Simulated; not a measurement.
**Notes on Zn**

```
CELL_PARAMETERS angstrom
5.26073 0.00149 -0.01930
-2.62908 4.61221 0.00894
2.61246 -0.00002 4.86535
ATOMIC_POSITIONS crystal
Zn 0.04642 0.33589 0.26631
Zn 0.03098 0.83186 0.21928
Zn 0.52680 0.31742 0.18318
Zn 0.57236 0.82724 0.22305
Zn 0.53541 0.17478 0.69072
Zn 0.43607 0.65011 0.78715
Zn 0.96526 0.17010 0.76623
Zn 0.94737 0.65781 0.71062
```

The numbers come from plane-wave PAW DFT: r2SCAN, no spin polarisation, 500 eV, 4×4×4 (shifted by 0, 0.5, 0 steps) k points, fermi-dirac occupations (width 0.1 eV). Nothing was relaxed.

Question: What does the stress say?

Answer: The pressure is 0.6 GPa (compression positive), so with the atoms held at these fractions the cell would first expand; the forces are large, so a full relaxation may end otherwise. The principal stresses -5.5, 2.6, 4.8 GPa differ, so its shape would change too.

Question: Metal or insulator?

Answer: It is a metal, with about 1.4 states/eV a cell as the mean within 0.25 eV of the Fermi level.

Question: Which atom feels the largest force, and which way?

Answer: The largest is on Zn5: 1.74 eV/Å, components (-1.44, -0.97, 0.07). It makes 147° with the line to a nearest neighbour, Zn8 at 2.42 Å, pointing away from it.

Question: What do density and ELF say about some of the short contacts?

Answer: Zn–Zn at 2.39 Å: least valence density 0.36 e/Å³ and ELF 0.33 there. Both are smooth PAW fields, read partly inside the augmentation spheres.

Origin: a known structure type with other elements, at an estimated volume, so it need not be a known compound. Caveats: the k mesh is coarse if the cell is a metal; atoms or cell far from equilibrium.

Time and hardware: the run behind this (8 atoms in its input) took 3 min (wall time) on one thread (processor not recorded). The program was a development build.
